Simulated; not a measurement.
RbZn4As3 in space group P4/mmm (No. 123; Rb on 1b, Zn on 4i, As on 2h, As on 1a) at seven volumes, DFT-r²SCAN with PAW potentials, shape and atoms relaxed at each. One row is withheld.

```json
[
 {"V (Å³/atom)": "20.401", "P (GPa)": "4.45", "gap on the k-mesh (eV)": "0.38"},
 {"V (Å³/atom)": "21.074", "P (GPa)": "?", "gap on the k-mesh (eV)": "?"},
 {"V (Å³/atom)": "21.746", "P (GPa)": "1.21", "gap on the k-mesh (eV)": "0.33"},
 {"V (Å³/atom)": "22.419", "P (GPa)": "0.00", "gap on the k-mesh (eV)": "0.29"},
 {"V (Å³/atom)": "23.091", "P (GPa)": "-1.00", "gap on the k-mesh (eV)": "0.26"},
 {"V (Å³/atom)": "23.764", "P (GPa)": "-1.83", "gap on the k-mesh (eV)": "0.23"},
 {"V (Å³/atom)": "24.437", "P (GPa)": "-2.52", "gap on the k-mesh (eV)": "0.19"}
]
```

Fit the shown pressures and predict the withheld one.

Third-order Birch–Murnaghan: P = (3/2)B₀(x^(7/2) − x^(5/2))[1 + (3/4)(B′ − 4)(x − 1)] with x = (V₀/V)^(2/3). Least squares on the six rows gives V₀ = 22.419 Å³/atom, B₀ = 36.71 GPa, B′ = 5.31. At V = 21.074, x = 1.0421 and P = 2.68 GPa. The run itself gave 2.69 GPa.

Do the same for the gap.

A parabola in y = ln(V/V₀) gives E_g = 0.29 + (-1.1)y + (-2)y² eV; at y = -0.0619 that is 0.35 eV. The run gave 0.36 eV.

The workflow started from an entry of the Crystallography Open Database (COD, 200 K). Its standing as an ambient phase is unchecked. The cell was relaxed with r²SCAN under the symmetry of its start; its stability against distortions is not shown here. Spin–orbit coupling is left out wherever it is not named.

Potentials: the later of the program's two PAW sets.
